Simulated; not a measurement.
In PBE in a plane-wave PAW code, CdTe in the wurtzite structure (P6_3mc) relaxes to a = 4.675 Å, c = 7.665 Å. Cd has 4 nearest neighbours from 2.87 Å (tetrahedral); Te has 4 nearest neighbours from 2.87 Å (tetrahedral). Its formation energy from the elements is -0.46 eV/atom, with no fitted shifts.

It is gapped at this level: 0.62 eV (direct). The valence maximum lies at Γ and the conduction minimum at Γ. Electrons at the band edge weigh 0.054, 0.058, 0.058 mₑ (principal values).

The bulk modulus is 34.9 GPa.

The first step of the workflow began from a Materials Project structure, measured or hypothetical; the Crystallography Open Database copy checked does not list it. It is not the phase usual at ambient conditions (space group No. 216). The PBE relaxation kept the symmetry of its start; its stability against distortions is not shown here. The references are the lowest solids computed at this level, not always the standard phases. Scalar-relativistic: spin–orbit coupling is off unless named, which matters more the heavier the elements.

Potentials: the later of the program's two PAW sets.
